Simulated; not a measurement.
A run. Input:

Input:
```yaml
crystal:
  lattice:
    - [2.5289809269, 1.4601078189, 4.5413091407]
    - [-2.5289809269, 1.4601078189, 4.5413091407]
    - [0.0, -2.9202156378, 4.5413091407]
  atoms:
    - { symbol: Ga, position: [0.8558394023, 0.8558394023, 0.8558394023] }
    - { symbol: Ga, position: [0.1441605977, 0.1441605977, 0.1441605977] }
    - { symbol: Ga, position: [0.6441605977, 0.6441605977, 0.6441605977] }
    - { symbol: Ga, position: [0.3558394023, 0.3558394023, 0.3558394023] }
    - { symbol: O, position: [0.75, 0.44689626, 0.05310374] }
    - { symbol: O, position: [0.25, 0.55310374, 0.94689626] }
    - { symbol: O, position: [0.05310374, 0.75, 0.44689626] }
    - { symbol: O, position: [0.94689626, 0.25, 0.55310374] }
    - { symbol: O, position: [0.44689626, 0.05310374, 0.75] }
    - { symbol: O, position: [0.55310374, 0.94689626, 0.25] }
kpoints:
  mp_grid: { grid: [7, 7, 7] }
  band_path:
    path:
      - [[0.0, 0.0, 0.0], [0.5, 0.5, 0.5], [0.7644179048, 0.2355820952, 0.5]]  # Γ-T-H_2
      - [[0.5, -0.2355820952, 0.2355820952], [0.5, 0.0, 0.0], [0.0, 0.0, 0.0], [0.3677910476, -0.3677910476, 0.0]]  # H_0-L-Γ-S_0
      - [[0.6322089524, 0.0, 0.3677910476], [0.5, 0.0, 0.5], [0.0, 0.0, 0.0]]  # S_2-F-Γ
      - [VBM, CBM]
    npoints: 16
basis: { xc_grid: 2 }
hamiltonian:
  xc: pbe
  pseudopotentials: { paw: { folder: ./paw }, kind: paw }
scf:
  n_extra_bands: 20
  convergence: { dr2_threshold: 0.0000000001 }
  occupations: { method: fixed }
checkpoint: { write: static.run }
output:
  forces: true
  stress: true
  eigenvalues: true
  cutoff_correction: 700 eV
  dos:
    e_range: [-15.0, 12.0]
    de: 0.05
    nscf_kmesh: { grid: [10, 10, 10] }
    projected: { site_lists: { cell: [Ga, O] } }
```

Output (shortened):

```
Pseudopotential: Ga, paw, valence charge 13
Pseudopotential: O, paw, valence charge 6
Functional definition: PBE
Crystal: 10 atoms, lattice volume = 100.615 Å³
Basis set: ecut = 420 eV, 1929 PW (Γ), exchange–correlation on 80×80×80 points (8 copies of the dense FFT grid, shifted against one another)
Bands: 64, of which v1, the nominal top of the filled ones, is band 44 counted from 1 (43 counted from 0)
Symmetry: 12 space group operations
Space group: R-3c (ITA 167), of the structure as read, at distance tolerance 4.7e-5 Å
k-points: 44 of 343
SCF iter   1: F=—  HF=-18542.044227 eV  |F-HF|=—  |Δ(HF+E_count)|=         —  Δρ=1.22e-1  dr2=6.47e0  ethr=3.10e-3  ⟨swp⟩=4.0  Hψ=8336  notcnv=0  defer=664
preconditioner: auto → Resta (q_TF=auto, 2.668 Å⁻¹)
SCF iter   2: F=—  HF=-18540.374027 eV  |F-HF|=—  |Δ(HF+E_count)|=    1.67e0  Δρ=5.44e-2  dr2=1.27e0  ethr=3.10e-3  ⟨swp⟩=2.0  Hψ=5103  notcnv=0  defer=711
SCF iter   3: F=—  HF=-18539.898832 eV  |F-HF|=—  |Δ(HF+E_count)|=   4.75e-1  Δρ=1.49e-2  dr2=1.47e-1  ethr=1.45e-3  ⟨swp⟩=3.0  Hψ=3400  notcnv=0  defer=754
SCF iter   4: F=—  HF=-18539.848432 eV  |F-HF|=—  |Δ(HF+E_count)|=   5.04e-2  Δρ=4.11e-3  dr2=1.35e-2  ethr=1.67e-4  ⟨swp⟩=2.0  Hψ=3942  notcnv=0  defer=792
SCF iter   5: F=—  HF=-18539.859610 eV  |F-HF|=—  |Δ(HF+E_count)|=   1.12e-2  Δρ=2.31e-3  dr2=3.78e-3  ethr=1.53e-5  ⟨swp⟩=2.0  Hψ=4106  notcnv=0  defer=792
SCF iter   6: F=—  HF=-18539.861564 eV  |F-HF|=—  |Δ(HF+E_count)|=   1.95e-3  Δρ=3.39e-4  dr2=9.60e-5  ethr=4.30e-6  ⟨swp⟩=2.0  Hψ=3942  notcnv=0  defer=792
SCF iter   7: F=—  HF=-18539.861736 eV  |F-HF|=—  |Δ(HF+E_count)|=   1.72e-4  Δρ=6.37e-5  dr2=4.57e-6  ethr=1.09e-7  ⟨swp⟩=2.0  Hψ=4117  notcnv=0  defer=690
SCF iter   8: F=—  HF=-18539.861742 eV  |F-HF|=—  |Δ(HF+E_count)|=   6.05e-6  Δρ=1.43e-5  dr2=2.34e-7  ethr=5.20e-9  ⟨swp⟩=2.0  Hψ=4747  notcnv=0  defer=634
SCF iter  11: F=-18539.861742 eV  HF=-18539.861742 eV  |F-HF|=1.82e-11  |Δ(HF+E_count)|=  1.53e-10  Δρ=1.91e-7  dr2=2.44e-11  ethr=1.00e-12  ⟨swp⟩=9.6  Hψ=14662  notcnv=0
SCF 1 converged in 11 iterations: F = -18539.861742 eV  dr2 = 2.44e-11
NSCF: frozen V_eff on 32 k-points
NSCF: frozen V_eff on 32 k-points
NSCF: frozen V_eff on 32 k-points
NSCF: frozen V_eff on 18 k-points
NSCF: frozen V_eff on 10 k-points
NSCF: frozen V_eff on 10 k-points
NSCF: frozen V_eff on 10 k-points
NSCF: frozen V_eff on 10 k-points
NSCF: frozen V_eff on 3 k-points
NSCF: frozen V_eff on 132 k-points
NSCF: frozen V_eff on 116 k-points
SCF converged after 11 iterations
Free energy (F): -18539.861742 eV
Harris-Foulkes:  -18539.861742 eV  (|F-HF|=1.82e-11)
Internal energy: -18539.861742 eV  (E = F + TS)
E sigma→0 (E₀):  -18539.861742 eV
Estimated correction to a cutoff of 700 eV: -0.032630 eV
Fermi energy:    8.551918 eV
--- Per-component energies (eV) ---
  E_band       = -41.983011
  E_kinetic    = 1460.678831
  E_local      = -6550.903500  (includes V_loc(G=0)·N_el)
  E_nonlocal   = -31.696686
  E_hartree    = 3902.839927
  E_xc         = -676.174593
  E_vxc        = -765.262868  (∫ρ·V_xc dr)
  E_paw        = -8984.219420  (= ΣΔE_a)
  E_vpaw       = -1960.482105  (= ΣTr[D̂ρ^β])
  E_aug_tail   = 0.003720  (compensation charges beyond the density's cutoff)
  E_ewald      = -7660.390022
  E_smearing   =  0.000000  (= −TS)
  E_closure    = 0.000000  (closes the sum)
  Σ components = -18539.861742   (vs F -18539.861742, Δ=0.00e0)
  [band-id]    e_kinetic+e_local+e_nonlocal+2·e_hartree+e_vxc+e_vpaw+e_augmentation_tail = -41.982753   (vs E_band -41.983011, Δ=2.58e-4)
--- Forces (eV/Å), atoms counted from 1 ---
  atom   1  Ga     0.00000000     0.00000000     0.00033028
  atom   2  Ga     0.00000000     0.00000000    -0.00033028
  atom   3  Ga     0.00000000     0.00000000    -0.00033028
  atom   4  Ga     0.00000000     0.00000000     0.00033028
  atom   5  O     -0.00006331     0.00010965     0.00000000
  atom   6  O      0.00006331    -0.00010965     0.00000000
  atom   7  O     -0.00006331    -0.00010965     0.00000000
  atom   8  O      0.00006331     0.00010965     0.00000000
  atom   9  O      0.00012661     0.00000000     0.00000000
  atom  10  O     -0.00012661     0.00000000     0.00000000
  max |Σ_I F_I| component: 3.22e-18 eV/Å
--- Stress (GPa, compression-positive) ---
        0.005407       0.000000       0.000000
        0.000000       0.005407       0.000000
        0.000000       0.000000       0.008087
  P = ⅓ Tr σ = 0.0063 GPa (0.063 kbar)
--- Band table (eV; the first three rows and the last of 44) ---
  k-point 0: bands = ["-10.1107", "-8.2704", "-8.2704", "-8.2320", "-8.2172", "-8.2172", "-4.1779", "-4.1779", "-4.0983", "-4.0983", "-4.0376", "-4.0028", "-3.9645", "-3.9645", "-3.9347", "-3.9347", "-3.8914", "-3.8914", "-3.8228", "-3.8227", "-3.8227", …
  k-point 1: bands = ["-10.0237", "-8.3474", "-8.2764", "-8.2731", "-8.2267", "-8.2041", "-4.1667", "-4.1665", "-4.0958", "-4.0925", "-4.0374", "-4.0054", "-3.9601", "-3.9601", "-3.9416", "-3.9365", "-3.8999", "-3.8942", "-3.8335", "-3.8254", "-3.8213", …
  k-point 2: bands = ["-9.7758", "-8.6087", "-8.3021", "-8.2878", "-8.2397", "-8.2152", "-4.1454", "-4.1324", "-4.0854", "-4.0814", "-4.0355", "-4.0094", "-3.9667", "-3.9576", "-3.9490", "-3.9458", "-3.9064", "-3.8958", "-3.8543", "-3.8283", "-3.8187", …
  k-point 43: bands = ["-9.2997", "-9.1747", "-8.3184", "-8.2684", "-8.2620", "-8.2246", "-4.1248", "-4.1139", "-4.0921", "-4.0815", "-4.0802", "-4.0660", "-3.9879", "-3.9810", "-3.9786", "-3.9678", "-3.8510", "-3.8489", "-3.8406", "-3.8242", "-3.7730", …
```

Cost: around 40 core-seconds (rough) on shared cores.

The PBE relaxation kept the symmetry of its start. Scalar-relativistic: spin–orbit coupling is off unless named, which matters more the heavier the elements.

Potentials: the earlier of the program's two PAW sets.

The program is a plane-wave DFT code.
